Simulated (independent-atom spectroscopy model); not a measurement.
# Photoelectron survey of Li₂GeF₆

Material: Li₂GeF₆, density 3.706 g/cm³ (from a DFT-relaxed cell). Simulated without chemical shifts from Dirac-Slater cross sections, dipole angular factors and TPP-2M paths; analyser transmission is flat. The TPP-2M gap parameter is set to 0, which shortens the paths if the solid is an insulator. Listed are full shells bound by more than 14 eV, with kinetic energy above 150 eV and area above 1 % of the strongest (a doublet is listed only if both partners pass the cuts on binding and kinetic energy, and then whole if its stronger partner passes 1 %); Auger lines and the 2s levels of N, O and F are left out, and shallow levels are bands in real solids.

Conditions: photon energy 1486.7 eV, 45° between source and analyser.

| binding energy (eV) | assignment | relative intensity |
| --- | --- | --- |
| 29.2 | Ge 3d5/2 | 5.7 |
| 29.8 | Ge 3d3/2 | 3.9 |
| 120.8 | Ge 3p3/2 | 14.4 |
| 124.9 | Ge 3p1/2 | 7.5 |
| 180.1 | Ge 3s | 6.7 |
| 685.4 | F 1s | 100.0 |
| 1217.0 | Ge 2p3/2 | 48.4 |
| 1248.1 | Ge 2p1/2 | 23.4 |

Q: How do the shares of the listed intensity compare with the atomic fractions?

A: Ge: 52.4 % of the intensity, 11.1 % of the atoms; F: 47.6 % of the intensity, 66.7 % of the atoms. Subshell cross sections and mean free paths differ from peak to peak. No peak is listed for Li (not excited, outside the range or under the cut).
